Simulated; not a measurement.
MgSe (rock salt, Fm-3m) at seven volumes, PBE (plane waves, PAW), scaled uniformly. One row is withheld.

```json
[
 {"V (Å³/atom)": "19.011", "P (GPa)": "6.94"},
 {"V (Å³/atom)": "19.638", "P (GPa)": "4.26"},
 {"V (Å³/atom)": "20.265", "P (GPa)": "1.96"},
 {"V (Å³/atom)": "20.892", "P (GPa)": "0.00"},
 {"V (Å³/atom)": "21.518", "P (GPa)": "?"},
 {"V (Å³/atom)": "22.145", "P (GPa)": "-3.13"},
 {"V (Å³/atom)": "22.772", "P (GPa)": "-4.37"}
]
```

**Question.** Fit the shown pressures and predict the withheld one.

**Answer.** P = (3/2)B₀(x^(7/2) − x^(5/2))[1 + (3/4)(B′ − 4)(x − 1)] with x = (V₀/V)^(2/3). Least squares on the six rows gives V₀ = 20.891 Å³/atom, B₀ = 60.6 GPa, B′ = 4.13. At V = 21.518, x = 0.9805 and P = -1.69 GPa. The run itself gave -1.69 GPa.

Symmetry was held in the PBE relaxation.

Potentials: the later of the program's two PAW sets.
